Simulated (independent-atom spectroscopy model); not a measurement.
## X-ray reflectivity of Hf / Si

Model calculation of the specular X-ray reflectivity by Parratt recursion with Névot-Croce roughness and Henke factors; no beam divergence or background; θ is the grazing angle of incidence, not 2θ. Photon energy 6930.3 eV; layers from the top.

```csv
layer,density (g/cm³),thickness (nm),roughness of its top (nm)
Hf,13.3,2.25,0.41
Si,2.33,substrate,0.6
```

```csv
θ (°),log₁₀ R
0.1,-0.02
0.15,-0.04
0.2,-0.05
0.25,-0.10
0.3,-0.41
0.35,-0.58
0.4,-0.72
0.45,-0.84
0.5,-0.95
0.55,-1.05
0.6,-1.15
0.65,-1.25
0.7,-1.34
0.75,-1.43
0.8,-1.52
0.85,-1.61
0.9,-1.70
0.95,-1.79
1,-1.88
1.05,-1.96
1.1,-2.05
1.15,-2.15
1.2,-2.24
1.25,-2.33
1.3,-2.43
1.35,-2.53
1.4,-2.63
1.45,-2.73
1.5,-2.83
1.55,-2.94
1.6,-3.05
1.65,-3.17
1.7,-3.28
1.75,-3.40
1.8,-3.52
1.85,-3.65
1.9,-3.78
1.95,-3.91
2,-4.04
2.05,-4.16
```

The reflectivity stays below one half from 0.3° on. Away from its ends the grid shows no minima deeper than 0.02 in log₁₀ R, and log₁₀ R is -4.2 at 2.05°.
